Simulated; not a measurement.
The start is a generated cell, Ru built in the AFLOW prototype A_hP4_194_f (as in C). Cell shape, volume and atoms are optimised at zero target pressure with PBE (plane waves to 420 eV, PAW, scalar-relativistic). First-step values are on the input's coarse k-mesh.

Input (later rounds restart from its end on a renewed k-mesh):
Input:
```yaml
crystal:
  lattice:
    - [3.343788, 0, 0]
    - [-1.671894, 2.8958054, 0]
    - [0, 0, 5.5769798]
  atoms:
    - { symbol: Ru, position: [0.33333333, 0.66666667, 0.05995] }
    - { symbol: Ru, position: [0.66666667, 0.33333333, 0.55995] }
    - { symbol: Ru, position: [0.66666667, 0.33333333, 0.94005] }
    - { symbol: Ru, position: [0.33333333, 0.66666667, 0.44005] }
basis: { ecutwfc: 420, ecutrho_ratio: 4, xc_grid: 2, fft_grid_basis: typed }
kpoints: { mp_grid: { grid: [11, 11, 6] } }
hamiltonian:
  xc: pbe
  dispersion: none
  pseudopotentials: { paw: { folder: ./paw }, kind: paw }
scf: { occupations: { method: fermi_dirac, width: 0.05 } }
relax: { f_tol: 0.01, max_steps: 100, cell: { stress_tol: 0.02 } }
output: { forces: true, stress: true }
```

By how much does the energy per atom fall from start to end?

About 2.5 eV/atom.

How does the volume per atom move from start to end?

+49.8 %, from 13.50 to 20.22 Å³/atom.

How do the shortest distances between atoms change?

The closest pairs of elements (up to four, under 3.6 Å), start → end: Ru–Ru 2.04 → 2.34 Å.

The space group stays P6₃/mmc (No. 194) (the run could not lower it); the end is AFLOW prototype A_hP4_194_f (as in C), with 4 atoms in the primitive cell. Final values are on a 14×14×7 k-mesh of the relaxed cell. The start holds a very short contact (Ru–Ru 2.04 Å). No spin polarisation in the result.

The run could not lower the symmetry of its start; a shaken copy of this end point relaxes with PBE to P6₃/mmc (No. 194), 1.20 eV/atom lower.

The relaxed structure here is a generated cell of Ru: the first start was made by placing the elements on the sites of a structure type, and the end was not matched to a known phase here, so it may be hypothetical. A known form of Ru has the same space group but another cell.
